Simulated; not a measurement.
K3Cd: what symmetry allows forces and stress to be

```
CELL_PARAMETERS angstrom
-3.13920 3.13920 4.47302
3.13920 -3.13920 4.47302
3.13920 3.13920 -4.47302
ATOMIC_POSITIONS crystal
K 0.73420 0.23420 0.50000
K 0.23420 0.73420 0.50000
K 0.51709 0.51709 0.00000
Cd 0.01451 0.01451 0.00000
```

Level of theory: DFT PBEsol, scalar-relativistic, plane waves, PAW.

Settings: cutoff 420 eV, Γ-centred mesh 8×8×8 on the computed 4-atom cell, Gaussian smearing of 0.10 eV; no spin polarisation.

This distorted cell has space group I4mm, with 8 operations.

Question: Without a calculation: in which directions can each atom feel a force?

Answer: A force must be left unchanged by every operation that keeps its atom in place, so it lies in the space that those operations leave fixed. Atoms that the group maps onto each other feel forces of one size.
```csv
atom,site symmetry,operations at the site,equivalent to atom,allowed force (Cartesian)
K1,2mm.,4,1,"along (0.00, 0.00, 1.00)"
K2,2mm.,4,1,"along (0.00, 0.00, 1.00)"
K3,4mm,8,3,"along (0.00, 0.00, 1.00)"
Cd4,4mm,8,4,"along (0.00, 0.00, 1.00)"
```

That leaves 3 independent force components of 12, tied by 1 condition that the forces sum to zero, so 2 remain. A relaxation in this cell that keeps the symmetry moves the atoms in these directions alone.

Question: And the stress tensor?

Answer: It must be invariant under the point group, which leaves 2 independent components: yz, xz, xy vanish; xx = yy.

Question: Do the computed values obey this?

Answer: Yes. Forces (eV/Å):
```
K1   0.000  0.000  0.206
K2   0.000  0.000  0.206
K3   0.000  0.000 -0.246
Cd4  0.000  0.000 -0.166
```

Stress (GPa, compression positive, xx yy zz yz xz xy): 0.72 0.72 0.48 0.00 0.00 0.00. The program imposes the same operations on density, forces and stress, so this confirms the analysis and is no independent test of the calculation.

The PBEsol single point behind this (4 atoms in its input) took 51 s of wall time on one thread (processor not recorded). Command: `dft run input.yaml --threads 1 --pin off --max-ram 1331MiB --backend cpu --events-out ev --progress --plain --runs-dir out`. The program was a development build.
